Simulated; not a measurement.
Input:

Input:
```yaml
crystal:
  lattice:
    - [2.8498020563, 0.0, 0.0]
    - [-1.4249010281, 2.4680009765, 0.0]
    - [0.0, 0.0, 9.4725530426]
  atoms:
    - { symbol: Ag, position: [0.0, 0.0, 0.0] }
    - { symbol: Ag, position: [0.0, 0.0, 0.5] }
    - { symbol: Ag, position: [0.3333333333, 0.6666666667, 0.25] }
    - { symbol: Ag, position: [0.6666666667, 0.3333333333, 0.75] }
kpoints:
  mp_grid: { grid: [16, 16, 5] }
basis: { xc_grid: 2 }
hamiltonian:
  xc: pbesol
  pseudopotentials: { kind: paw }
scf:
  occupations: { method: gaussian, width: 0.1 }
relax:
  f_tol: 0.002
  max_steps: 60
  cell: { stress_tol: 0.015 }
output: { eigenvalues: true }
```

Output (shortened):

```
Pseudopotential: Ag, paw, valence charge 19
Functional definition: PBEsol
Crystal: 4 atoms, lattice volume = 66.623 Å³
Basis set: ecut = 420 eV, 1303 PW (Γ), exchange–correlation on 40×40×128 points (8 copies of the dense FFT grid, shifted against one another)
Bands: 46, of which v1, the nominal top of the filled ones, is band 38 counted from 1 (37 counted from 0)
Symmetry: 24 space group operations
Space group: P63/mmc (ITA 194), of the structure as read, at distance tolerance 4.1e-5 Å
k-points: 90 of 1280
SCF iter   1: F=—  HF=-30088.991255 eV  |F-HF|=—  |Δ(HF+E_count)|=         —  Δρ=1.01e-2  dr2=6.23e-2  ethr=1.77e-3  ⟨swp⟩=5.5  Hψ=13146  notcnv=0  defer=106
preconditioner: auto → Kerker (q_TF=auto, 2.789 Å⁻¹)
SCF iter   2: F=—  HF=-30088.975183 eV  |F-HF|=—  |Δ(HF+E_count)|=   1.61e-2  Δρ=2.71e-3  dr2=4.48e-3  ethr=8.20e-5  ⟨swp⟩=2.9  Hψ=7737  notcnv=0  defer=123
SCF iter   3: F=—  HF=-30088.973952 eV  |F-HF|=—  |Δ(HF+E_count)|=   1.23e-3  Δρ=1.06e-3  dr2=4.07e-4  ethr=5.89e-6  ⟨swp⟩=2.0  Hψ=5145  notcnv=0  defer=123
SCF iter   4: F=—  HF=-30088.973901 eV  |F-HF|=—  |Δ(HF+E_count)|=   5.09e-5  Δρ=1.52e-4  dr2=9.77e-6  ethr=5.35e-7  ⟨swp⟩=2.8  Hψ=7798  notcnv=0  defer=123
SCF iter   5: F=—  HF=-30088.973885 eV  |F-HF|=—  |Δ(HF+E_count)|=   1.58e-5  Δρ=4.14e-5  dr2=1.85e-6  ethr=1.29e-8  ⟨swp⟩=2.4  Hψ=7229  notcnv=0  defer=123
SCF iter   6: F=—  HF=-30088.973885 eV  |F-HF|=—  |Δ(HF+E_count)|=   2.72e-7  Δρ=2.00e-5  dr2=2.80e-7  ethr=2.44e-9  ⟨swp⟩=2.2  Hψ=5771  notcnv=0  defer=123
SCF iter   7: F=-30088.973885 eV  HF=-30088.973885 eV  |F-HF|=2.06e-8  |Δ(HF+E_count)|=   7.61e-8  Δρ=4.90e-6  dr2=2.95e-8  ethr=1.32e-10  ⟨swp⟩=8.8  Hψ=16890  notcnv=0
SCF 1 converged in 7 iterations: F = -30088.973885 eV  dr2 = 2.95e-8
relax step   1: F+E_penalty+E_count = -30088.97388494 eV  Δ(F+E_penalty+E_count) = +0.000e0 eV  max|allowed force component| = 2.313e-18 eV/Å  Δτ_max = 0.0000 Å  P = +0.179 GPa  Ω = 66.623 Å³  (7 SCF iters, dr2 threshold 1.00e-7 eV, accepted)
Crystal: 4 atoms, lattice volume = 66.753 Å³
Basis set: ecut = 420 eV, 1315 PW (Γ), exchange–correlation on 40×40×128 points (8 copies of the dense FFT grid, shifted against one another)
iter 1 solved again at ethr=1.35e-7 eV; its pass at ethr=3.10e-3 eV (dr2=1.03e-4 eV) is discarded
SCF iter   1: F=—  HF=-30088.978881 eV  |F-HF|=—  |Δ(HF+E_count)|=         —  Δρ=7.14e-4  dr2=1.37e-4  ethr=1.35e-7  ⟨swp⟩=2.3  Hψ=20377  notcnv=0
preconditioner: auto → Kerker (q_TF=auto, 2.788 Å⁻¹)
SCF iter   2: F=—  HF=-30088.978856 eV  |F-HF|=—  |Δ(HF+E_count)|=   2.48e-5  Δρ=4.04e-4  dr2=4.15e-5  ethr=1.35e-7  ⟨swp⟩=1.0  Hψ=4140  notcnv=0
SCF iter   3: F=—  HF=-30088.978853 eV  |F-HF|=—  |Δ(HF+E_count)|=   3.44e-6  Δρ=5.49e-5  dr2=1.12e-6  ethr=5.46e-8  ⟨swp⟩=2.7  Hψ=7568  notcnv=0
SCF iter   4: F=-30088.978853 eV  HF=-30088.978853 eV  |F-HF|=9.50e-10  |Δ(HF+E_count)|=   2.35e-7  Δρ=1.68e-5  dr2=1.24e-7  ethr=5.26e-10  ⟨swp⟩=5.0  Hψ=14513  notcnv=0
SCF 2 converged in 4 iterations: F = -30088.978853 eV  dr2 = 1.24e-7
relax step   2: F+E_penalty+E_count = -30088.97885313 eV  Δ(F+E_penalty+E_count) = -4.968e-3 eV  max|allowed force component| = 1.185e-17 eV/Å  Δτ_max = 0.0000 Å  P = -0.094 GPa  Ω = 66.753 Å³  energy of the carried Pulay correction = -3.784e-5 eV  (4 SCF …
Crystal: 4 atoms, lattice volume = 66.616 Å³
iter 1 solved again at ethr=6.57e-8 eV; its pass at ethr=3.10e-3 eV (dr2=4.99e-5 eV) is discarded
SCF iter   1: F=—  HF=-30088.978944 eV  |F-HF|=—  |Δ(HF+E_count)|=         —  Δρ=2.41e-4  dr2=3.76e-5  ethr=6.57e-8  ⟨swp⟩=2.0  Hψ=16332  notcnv=0
preconditioner: auto → Kerker (q_TF=auto, 2.789 Å⁻¹)
SCF iter   2: F=—  HF=-30088.978935 eV  |F-HF|=—  |Δ(HF+E_count)|=   9.29e-6  Δρ=1.05e-4  dr2=5.49e-6  ethr=4.94e-8  ⟨swp⟩=2.3  Hψ=6016  notcnv=0
SCF iter   3: F=—  HF=-30088.978934 eV  |F-HF|=—  |Δ(HF+E_count)|=   1.31e-6  Δρ=4.04e-5  dr2=7.19e-7  ethr=7.22e-9  ⟨swp⟩=1.5  Hψ=4598  notcnv=0
SCF iter   4: F=-30088.978934 eV  HF=-30088.978934 eV  |F-HF|=8.96e-9  |Δ(HF+E_count)|=   3.69e-8  Δρ=8.87e-6  dr2=2.81e-8  ethr=1.79e-10  ⟨swp⟩=4.9  Hψ=14599  notcnv=0
SCF 3 converged in 4 iterations: F = -30088.978934 eV  dr2 = 2.81e-8
relax step   3: F+E_penalty+E_count = -30088.97893363 eV  Δ(F+E_penalty+E_count) = -8.051e-5 eV  max|allowed force component| = 1.041e-17 eV/Å  Δτ_max = 0.0000 Å  P = +0.151 GPa  Ω = 66.616 Å³  energy of the carried Pulay correction = +4.217e-7 eV  (4 SCF …
Crystal: 4 atoms, lattice volume = 66.702 Å³
iter 1 solved again at ethr=1.21e-8 eV; its pass at ethr=3.10e-3 eV (dr2=9.19e-6 eV) is discarded
SCF iter   1: F=—  HF=-30088.978955 eV  |F-HF|=—  |Δ(HF+E_count)|=         —  Δρ=1.43e-4  dr2=1.48e-5  ethr=1.21e-8  ⟨swp⟩=2.0  Hψ=16206  notcnv=0
preconditioner: auto → Kerker (q_TF=auto, 2.788 Å⁻¹)
SCF iter   2: F=—  HF=-30088.978950 eV  |F-HF|=—  |Δ(HF+E_count)|=   4.59e-6  Δρ=5.54e-5  dr2=1.94e-6  ethr=1.21e-8  ⟨swp⟩=2.0  Hψ=5951  notcnv=0
SCF iter   3: F=—  HF=-30088.978950 eV  |F-HF|=—  |Δ(HF+E_count)|=   5.09e-7  Δρ=2.29e-5  dr2=2.30e-7  ethr=2.55e-9  ⟨swp⟩=2.3  Hψ=5726  notcnv=0
SCF iter   4: F=-30088.978950 eV  HF=-30088.978950 eV  |F-HF|=4.26e-10  |Δ(HF+E_count)|=   1.96e-8  Δρ=3.84e-6  dr2=5.29e-9  ethr=8.03e-11  ⟨swp⟩=3.8  Hψ=11840  notcnv=0
SCF 4 converged in 4 iterations: F = -30088.978950 eV  dr2 = 5.29e-9
relax step   4: F+E_penalty+E_count = -30088.97894973 eV  Δ(F+E_penalty+E_count) = -1.610e-5 eV  max|allowed force component| = 1.850e-17 eV/Å  Δτ_max = 0.0000 Å  P = -0.001 GPa  Ω = 66.702 Å³  energy of the carried Pulay correction = -2.364e-5 eV  (4 SCF …
Crystal: 4 atoms, lattice volume = 66.702 Å³
iter 1 solved again at ethr=9.18e-10 eV; its pass at ethr=3.10e-3 eV (dr2=6.98e-7 eV) is discarded
SCF iter   1: F=—  HF=-30088.978961 eV  |F-HF|=—  |Δ(HF+E_count)|=         —  Δρ=2.97e-5  dr2=9.94e-8  ethr=9.18e-10  ⟨swp⟩=4.0  Hψ=26820  notcnv=0
preconditioner: auto → Kerker (q_TF=auto, 2.788 Å⁻¹)
SCF iter   2: F=—  HF=-30088.978960 eV  |F-HF|=—  |Δ(HF+E_count)|=   6.14e-7  Δρ=1.53e-5  dr2=2.56e-8  ethr=1.31e-10  ⟨swp⟩=1.8  Hψ=5971  notcnv=0
SCF iter   3: F=—  HF=-30088.978960 eV  |F-HF|=—  |Δ(HF+E_count)|=   2.42e-8  Δρ=9.55e-7  dr2=2.61e-10  ethr=3.37e-11  ⟨swp⟩=2.7  Hψ=7799  notcnv=0
SCF iter   4: F=—  HF=-30088.978960 eV  |F-HF|=—  |Δ(HF+E_count)|=  2.29e-10  Δρ=2.98e-7  dr2=5.52e-11  ethr=1.00e-12  ⟨swp⟩=1.0  Hψ=4140  notcnv=0
SCF iter   5: F=—  HF=-30088.978960 eV  |F-HF|=—  |Δ(HF+E_count)|=  3.64e-12  Δρ=8.21e-8  dr2=3.81e-12  ethr=1.00e-12  ⟨swp⟩=1.0  Hψ=4140  notcnv=0
SCF iter   6: F=-30088.978960 eV  HF=-30088.978960 eV  |F-HF|=7.28e-12  |Δ(HF+E_count)|=  7.28e-12  Δρ=3.18e-8  dr2=4.51e-13  ethr=1.00e-12  ⟨swp⟩=4.4  Hψ=13803  notcnv=0
SCF 5 converged in 6 iterations: F = -30088.978960 eV  dr2 = 4.51e-13
relax step   5: F+E_penalty+E_count = -30088.97896031 eV  Δ(F+E_penalty+E_count) = -1.058e-5 eV  max|allowed force component| = 1.850e-17 eV/Å  Δτ_max = 0.0000 Å  P = -0.002 GPa  Ω = 66.702 Å³  stress off target by 4.22e-3 GPa  SCF on the basis re-selected at …
basis re-selected at this cell: Δ(F+E_penalty+E_count) = -1.058e-5 eV, ΔP = -0.001 GPa vs the last step
the relaxation is at rest under the 24 symmetry operations that the run kept from its start: a minimum is not shown …
SCF converged after 6 iterations
Stability not checked: this state was not tested for a lower state beside it, because too few of the mixer's solves of this state at the end of the SCF gave a …
Free energy (F): -30088.978960 eV
Harris-Foulkes:  -30088.978960 eV  (|F-HF|=7.28e-12)
Internal energy: -30088.971872 eV  (E = F + TS)
E sigma→0 (E₀):  -30088.975416 eV
Entropy (-TS):   -0.007088 eV (-1.772 meV/atom)
Fermi energy:    17.602883 eV
--- Per-component energies (eV) ---
  E_band       = -912.535057
  E_kinetic    = 2109.909914
  E_local      = -8637.103641  (includes V_loc(G=0)·N_el)
  E_nonlocal   = 329.733201
  E_hartree    = 3933.645496
  E_xc         = -735.375261
  E_vxc        = -938.341275  (∫ρ·V_xc dr)
  E_paw        = -15337.750625  (= ΣΔE_a)
  E_vpaw       = -1644.025395  (= ΣTr[D̂ρ^β])
  E_aug_tail   = 0.001196  (compensation charges beyond the density's cutoff)
  E_ewald      = -11753.323108
  E_core_change = 1.290956  (= ΣΔE_core)
  E_smearing   = -0.007088  (= −TS)
  E_closure    = 0.000000  (closes the sum)
  Σ components = -30088.978960   (vs F -30088.978960, Δ=0.00e0)
  [band-id]    e_kinetic+e_local+e_nonlocal+2·e_hartree+e_vxc+e_vpaw+e_augmentation_tail = -912.535008   (vs E_band -912.535057, Δ=4.89e-5)
--- Forces (eV/Å), atoms counted from 1 ---
  atom   1  Ag     0.00000000     0.00000000     0.00000000
  atom   2  Ag     0.00000000     0.00000000     0.00000000
  atom   3  Ag     0.00000000     0.00000000     0.00000000
  atom   4  Ag     0.00000000     0.00000000     0.00000000
  max |Σ_I F_I| component: 2.31e-18 eV/Å
--- Stress (GPa, compression-positive) ---
       -0.004219       0.000000       0.000000
        0.000000      -0.004219       0.000000
        0.000000       0.000000       0.001719
  P = ⅓ Tr σ = -0.0022 GPa (-0.022 kbar)
--- Band table (eV; the first three rows and the last of 90) ---
  k-point 0: bands = ["-74.2260", "-74.2199", "-74.2106", "-74.2045", "-37.8135", "-37.7271", "-37.7195", "-37.6577", "-37.6577", "-37.6481", "-37.6481", "-37.6381", "-37.6381", "-37.6322", "-37.6285", "-37.6285", "9.6691", "11.1110", "11.1188", "11.1525", …
  k-point 1: bands = ["-74.2256", "-74.2208", "-74.2098", "-74.2049", "-37.8091", "-37.7515", "-37.6950", "-37.6571", "-37.6571", "-37.6497", "-37.6497", "-37.6366", "-37.6365", "-37.6365", "-37.6291", "-37.6291", "9.7496", "10.7713", "11.1688", "11.2586", …
  k-point 2: bands = ["-74.2244", "-74.2226", "-74.2079", "-74.2061", "-37.7964", "-37.7765", "-37.6698", "-37.6553", "-37.6553", "-37.6526", "-37.6526", "-37.6496", "-37.6336", "-37.6336", "-37.6309", "-37.6309", "9.9842", "10.3473", "11.2114", "11.2585", …
  k-point 89: bands = ["-74.2057", "-74.2057", "-74.1964", "-74.1964", "-37.7736", "-37.7716", "-37.7662", "-37.7561", "-37.7436", "-37.7427", "-37.7253", "-37.7229", "-37.6904", "-37.6818", "-37.6772", "-37.6750", "11.7640", "11.7742", "12.0341", "12.0972", …
--- Relaxed structure (4 steps of the walk, 4 accepted, 1 SCFs on fresh bases) ---
  F+E_penalty+E_count = -30088.97896031 eV   max|allowed force component| = 1.850e-17 eV/Å   (the final SCF, on the basis selected at the relaxed cell)
  cell:  # Å, volume = 66.7017 Å³
    - [2.8693136968656754, -2.906505540809798e-11, 0.0]
    - [-1.4346568484076665, 2.4848985529268495, 0.0]
    - [0.0, 0.0, 9.355140684642867]
  atoms:
    - { symbol: Ag, position: [0.0, 0.0, 0.0] }
    - { symbol: Ag, position: [0.0, 0.0, 0.49999999999999994] }
    - { symbol: Ag, position: [0.33333333333333337, 0.6666666666666667, 0.24999999999999997] }
    - { symbol: Ag, position: [0.6666666666666667, 0.33333333333333326, 0.7499999999999999] }
```

Cost: around 40 core-seconds (rough) on shared cores.

Space group P6_3/mmc (dhcp (α-La type)). The first step of the workflow began from a Materials Project structure, measured or hypothetical; the Crystallography Open Database files this formula in space group No. 194, but the cells were not matched. It is not the phase usual at ambient conditions (space group No. 225). The PBEsol relaxation kept the symmetry of its start; its stability against distortions is not shown here. No spin polarisation was allowed. Spin–orbit coupling is left out wherever it is not named.

Potentials: the later of the program's two PAW sets.

The program is a plane-wave DFT code.
